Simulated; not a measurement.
Monolayer Zr$_{2}$F$_{2}$N (M2XT2 MXene (hcp sites)-type, P-3m1 in the vacuum cell, 5 atoms) is relaxed with plane-wave PAW r²SCAN+D4. What in-plane lattice and thickness result?

a = 3.128 Å; 5.47 Å between the outermost nuclei.

Electronic character: metallic. Work function: 4.04 eV. Magnetic order: ferromagnetic. Net moment: 0.15 μB per atom. Bader charges: F -0.79, Zr +1.71, N -1.83 e.

The layer was typed in or built on a layer type; whether it exists free-standing was not checked. Symmetry was held in the r²SCAN+D4 relaxation; whether a distortion lowers the energy is not shown. The final state is ferromagnetic, the only order run, not a proven ground state. Other orbital occupations within this spin state were not tried. No Hubbard U is applied.

Potentials: the later of the program's two PAW sets.
